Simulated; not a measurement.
**Formation energy of AcSe in the zincblende structure**

The computed numbers are results of r²SCAN, scalar-relativistic (no spin polarisation) in a plane-wave PAW code at 600 eV, 8×8×8 k-mesh, Gaussian smearing of 0.05 eV. The datasets are the program's generated set soft_2.

The cell came from substitution into a structure type; whether the compound takes it is for experiment to say.

It takes space group F-43m (No. 216, cubic). Conventional cell: a = 7.020 Å, b = 7.020 Å, c = 7.020 Å, α = 90.00°, β = 90.00°, γ = 90.00°. Ac (site symmetry -43m) has 4 Se at 3.04 Å as nearest neighbours. Se (site symmetry -43m) is surrounded by 4 Ac at 3.04 Å. (Shells end 15 % past the nearest neighbour.)

The elements were computed in their standard states with the same datasets, cutoff and functional (metals past bismuth relaxed, though not below 94.5 % of their measured volumes, the rest of the way estimated from pressure and bulk modulus). Total energies depend on the potentials used, so only differences within one code and one set of settings carry meaning.

Energy of the relaxed cell (2 atoms, smearing extrapolated to zero): -21524.122 eV. Elements, in eV/atom: Ac -16042.717, Se -5478.127.

Question: What is the formation energy?

Answer: [-21524.122 − (1 × -16042.717 + 1 × -5478.127)] / 2 = -1.64 eV/atom, or -158 kJ per mole of atoms.

The value is for 0 K, without zero-point energy. Uncorrected semilocal values for oxides, chalcogenides and halides often miss by tenths of an eV an atom. A negative value shows stability against the elements alone, not against other compounds or structures.

With 37 valence electrons in the calculation's cell and no magnetic order, the bands, two electrons each, can't all be full or empty: band theory demands a metal. A formal count (Ac³⁺, Se²⁻) leaves 1 electron a formula unit beyond the anions' closed shells. It goes into the bands above the anion p states, which fits the metal found.

Scalar-relativistic only: spin–orbit splittings of the heavy atoms' levels are missing. Spin polarisation wasn't tried.

Time and hardware: 6 of the runs behind this (r2SCAN single point; inputs of 2 atoms) needed 7.2 to 41 s of wall time each (median 9.2 s), on 2 threads of Arm Neoverse V2. Launch command: `dft run input.yaml --threads 2 --pin off --max-ram 3072MiB --backend cpu --events-out ev --progress --plain --runs-dir out`. The hosts were shared, and the program was a development build.
